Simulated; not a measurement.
**CuAt (space group F-43m, from a cell of CuI)**

The computed numbers are results of PBEsol, scalar-relativistic (no spin polarisation) in a plane-wave PAW code at 600 eV, 8×8×8 k-mesh, Gaussian smearing of 0.05 eV. The datasets are the program's generated set soft_2.

```
Cu At
1.0
     0.00000    3.07843    3.07843
     3.07843    0.00000    3.07843
     3.07843    3.07843    0.00000
Cu At
1 1
Direct
  0.75000 0.75000 0.75000
  0.00000 0.00000 0.00000
```

This is a trial structure made by placing the elements on a prototype's sites, so it needn't be the stable form.

The cell above was scaled in volume, its shape and atoms being fixed by the lattice's symmetry. Energies are counted from the cell above.

The cell is relaxed to zero pressure at this level.

| V (Å³/atom) | ΔE (meV/atom) | P (GPa) | gap on the mesh (eV) |
| --- | --- | --- | --- |
| 28.01 | 7.1 | 2.0 | 0.02 |
| 28.59 | 1.8 | 1.0 | metal |
| 29.17 | 0.0 | 0.0 | metal |
| 29.76 | 1.4 | -0.8 | metal |
| 30.34 | 5.5 | -1.5 | metal |

Q: What do the points give for the equilibrium volume, the bulk modulus and its pressure derivative (third-order Birch–Murnaghan)?

A: V0 = 29.20 Å³/atom, B0 = 43 GPa, B0′ = 5.1.

B0·V0 = 43.0 GPa × 29.20 Å³ = 7.84 eV/atom sets the scale: near the minimum ΔE ≈ ½ B0 V0 x², with x = V/V0 − 1, and a pressure of 0.4 GPa squeezes the volume by about 1 %. At the ends of the curve: x = −4.1 % predicts 6.6 meV/atom and the run gives 7.1; x = +3.9 % predicts 6.0 meV/atom and the run gives 5.5. The curve is steeper than the parabola on the compressed side and flatter on the expanded side: the bulk modulus rises with pressure.

No spin–orbit coupling, a notable omission for heavy elements. The cutoff lies a little under the one recommended for one of the datasets. At this volume the filled and empty bands only touch, so this is a zero-gap semimetal rather than a metal, and a semilocal functional can cause such a touching.

Run times: 5 of the runs behind this (PBEsol single point; inputs of 2 atoms) took 3.7 to 21 s of wall time each (median 4.2 s), on 4 threads of Arm Neoverse V1. Launch command: `dft run input.yaml --threads 4 --pin off --max-ram 4096MiB --backend cpu --events-out ev --progress --plain --runs-dir out`. The hosts were shared, so the times are rough. The program was a development build.
